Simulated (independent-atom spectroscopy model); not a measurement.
Simulated for a thin foil from relativistic binary-encounter-Bethe cross sections with tabulated yields, Coster-Kronig feeding and branching; no absorption or detector response. Only a fixed set of main lines is modelled (Kα, Kβ; from Sc Lℓ, Lη, Lα, Lβ1-4,6,15, Lγ1-3; from Gd Mα and Mβ, which are rough), and Siegbahn partners within 80 eV are merged at their weighted mean. Lines under 0.5 % are left out. Conditions: 80 keV beam, spectrum up to 10 keV.

Question: Which composition gives this spectrum?

```
energy (keV)  relative intensity
       1.204                 4.5
       1.245                 1.7
       1.379               100.0
       1.419                42.7
       1.490                 5.8
       1.686                 1.3
       1.922                33.4
       1.996                14.2
       2.068                 2.1
       2.767                 1.2
       3.133                31.6
       3.317                12.2
       3.389                 3.1
       3.528                 3.2
       3.718                 1.3
       3.795                 1.1
       3.951                0.57
       4.285                27.5
       4.620                12.2
       4.690                 4.8
       4.935                 4.2
       5.281                 1.9
       5.549                 1.1
```

In this model the signal per atom, relative to the largest, is 0.999 for the peak at 1.379, 1.00 for the peak at 1.922, 0.946 for the peak at 3.133, 0.823 for the peak at 4.285.

A. Cs₂Y₃CdSe₄
B. CsYCdSe₃
C. Cs₂Y₂CdSe₃
D. Cs₂Y₂Cd₂Se₃

Answer: B. Assignments: 1.204 Se Lℓ, 1.245 Se Lη, 1.379 Se Lα1,2, 1.419 Se Lβ1, 1.490 Se Lβ3,4, 1.686 Y Lℓ, 1.922 Y Lα1,2, 1.996 Y Lβ1, 2.068 Y Lβ3,4, 2.767 Cd Lℓ, 3.133 Cd Lα1,2, 3.317 Cd Lβ1, 3.389 Cd Lβ3,4, 3.528 Cd Lβ2,15, 3.718 Cd Lγ1, 3.795 Cs Lℓ, 3.951 Cd Lγ2,3, 4.285 Cs Lα1,2, 4.620 Cs Lβ1, 4.690 Cs Lβ3,4, 4.935 Cs Lβ2,15, 5.281 Cs Lγ1, 5.549 Cs Lγ2,3. Intensity over signal per atom gives Se 100.0/0.999 ≈ 100, Y 33.4/1.00 ≈ 33, Cd 31.6/0.946 ≈ 33, Cs 27.5/0.823 ≈ 33, in the ratio 3 : 1 : 1 : 1.
